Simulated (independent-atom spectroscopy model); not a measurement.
Simulated: specular X-ray reflectivity by Parratt recursion with Névot-Croce roughness and Henke factors; no beam divergence or background; θ is the grazing angle of incidence, not 2θ. Photon energy 8047.8 eV (λ = 1.5406 Å).

Q: A film of C lies on Si (density 2.33 g/cm³, roughness 0.15 nm). What thickness, density and surface roughness give this curve?

```
θ (°)  log₁₀ R
  0.1     0.00
 0.15     0.00
  0.2    -0.01
 0.25    -1.23
  0.3    -1.48
 0.35    -1.84
  0.4    -2.31
 0.45    -2.57
  0.5    -2.66
 0.55    -2.84
  0.6    -3.16
 0.65    -3.43
  0.7    -3.49
 0.75    -3.54
  0.8    -3.75
 0.85    -4.07
  0.9    -4.23
 0.95    -4.20
    1    -4.28
 1.05    -4.54
  1.1    -4.89
 1.15    -4.92
  1.2    -4.84
 1.25    -4.96
  1.3    -5.32
 1.35    -5.71
  1.4    -5.54
 1.45    -5.44
  1.5    -5.63
 1.55    -6.18
  1.6    -6.55
 1.65    -6.10
  1.7    -6.02
 1.75    -6.31
  1.8    -7.24
 1.85    -7.18
  1.9    -6.59
 1.95    -6.57
    2    -6.96
 2.05    -8.22
```

A: The curve was made with thickness 18.4 nm, density 2.16 g/cm³ and roughness 0.8 nm. In a fit the fringe spacing fixes the thickness, the fringe contrast the density (the film is lighter than the substrate, whose critical angle can dominate), and the decay at high angle the roughness. Three successive clear minima on this grid, from 1.35° to 1.8°, give λ/(2Δsin θ) ≈ 20 nm without a refraction correction.
